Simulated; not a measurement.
CdF2 (fluorite, Fm-3m) under volume change, DFT-PBE with PAW potentials, scaled uniformly.

| V (Å³/atom) | E − E(relaxed) (meV/atom) | P (GPa) | gap on the k-mesh (eV) |
|---|---|---|---|
| 12.488 | 39.0 | 11.06 | 3.29 |
| 12.900 | 16.3 | 6.72 | 3.17 |
| 13.312 | 3.9 | 3.08 | 3.05 |
| 13.723 | 0.0 | 0.01 | 2.94 |
| 14.135 | 3.4 | -2.56 | 2.84 |
| 14.547 | 12.8 | -4.73 | 2.74 |
| 14.958 | 27.4 | -6.54 | 2.64 |

**Question.** What does a third-order Birch–Murnaghan fit give for V₀, B₀ and B′?

**Answer.** V₀ = 13.73 Å³/atom, B₀ = 93.4 GPa, B′ = 4.8.

**Question.** How does the gap respond to pressure near equilibrium?

**Answer.** dE_g/d ln V ≈ -3.6 eV, so dE_g/dP = −(dE_g/d ln V)/B₀ ≈ 38 meV/GPa (for the gap sampled on this mesh).

The cell was relaxed with PBE under the symmetry of its start. Scalar-relativistic: spin–orbit coupling is off unless named, which matters more the heavier the elements.

Potentials: the later of the program's two PAW sets.
